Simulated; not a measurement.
The relaxed structure here is a generated cell of NbN: the first start was made by a random draw of sites in a space group, and the end was not matched to a known phase here, so it may be hypothetical. Known forms of NbN include space group No. 225.

A relaxed structure of NbN. These are PBE (plane waves to 420 eV, PAW, scalar-relativistic) values and carry that method's errors.

```cif
data_N2Nb2
_chemical_formula_sum 'N2 Nb2'
_space_group_name_H-M_alt 'P 1'
_space_group_IT_number 1
_cell_length_a 4.19749
_cell_length_b 4.19749
_cell_length_c 3.66785
_cell_angle_alpha 90.000
_cell_angle_beta 90.000
_cell_angle_gamma 120.000
loop_
_space_group_symop_operation_xyz
  'x, y, z'
loop_
_atom_site_label
_atom_site_type_symbol
_atom_site_fract_x
_atom_site_fract_y
_atom_site_fract_z
_atom_site_occupancy
N1 N 0.00000 0.00000 0.67139 1
N2 N 0.00000 0.00000 0.32861 1
Nb1 Nb 0.33333 0.66667 0.00000 1
Nb2 Nb 0.66667 0.33333 0.00000 1
```

Q: Find the space group and the Wyckoff positions (tolerance 0.01 Å).

A: Space group P6/mmm (No. 191); a = 4.197 Å, b = 4.197 Å, c = 3.668 Å, α = 90.00°, β = 90.00°, γ = 120.00°

```
atom  site  symmetry       x       y       z
----  ----  --------  ------  ------  ------
N       2e       6mm  0.0000  0.0000  0.3286
Nb      2c      -6m2  0.3333  0.6667  0.0000
```

Q: Give the shortest distances between elements (the closest pairs, up to four, under 3.6 Å).

A: N–N 1.26 Å; Nb–Nb 2.42 Å; N–Nb 2.71 Å.

```json
{
  "volume_per_atom": "13.99 Å³",
  "density": "6.34 g/cm³",
  "band_gap": "zero (metallic)",
  "Density of states at the Fermi level": "about 0.74 states/eV/atom (0.05 eV Fermi–Dirac broadening, 13×13×13 k-mesh)"
}
```

The relaxed cell holds bonded N–N pairs (1.26 Å). No spin polarisation in the result.

The run could not lose the symmetry of its start: the end is stationary, and may be a saddle point rather than a minimum.
